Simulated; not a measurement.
The relaxed structure here is a generated cell of Ge: the first start was made by placing the elements on the sites of a structure type, and the end was not matched to a known phase here, so it may be hypothetical. Known forms of Ge include space group No. 227.

A relaxed structure of Ge. These are r2SCAN (plane waves to 500 eV, PAW, scalar-relativistic) values and carry that method's errors.

```xyz
1
Lattice="-1.6696 1.6696 1.6696 1.6696 -1.6696 1.6696 1.6696 1.6696 -1.6696" Properties=species:S:1:pos:R:3 pbc="T T T"
Ge     0.0000     0.0000     0.0000
```

Task: Determine the symmetry and give the standard cell with its independent sites.

Result: Space group Im-3m (No. 229); a = b = c = 3.3391 Å, α = β = γ = 90.00°

```json
[
 {"atom": "Ge", "site": "2a", "symmetry": "m-3m", "x": "0.0000", "y": "0.0000", "z": "0.0000"}
]
```

This is the bcc (W type).

Task: Give the shortest distances between elements (the closest pairs, up to four, under 3.6 Å).

Result: Ge–Ge 2.89 Å.

```yaml
volume_per_atom: 18.62 Å³
band_gap: zero (metallic)
Density of states at the Fermi level: about 0.37 states/eV/atom (0.05 eV Fermi–Dirac broadening, 20×20×20 k-mesh)
```

No spin polarisation in the result.

The run could not lose the symmetry of its start, so the end can be a saddle point.
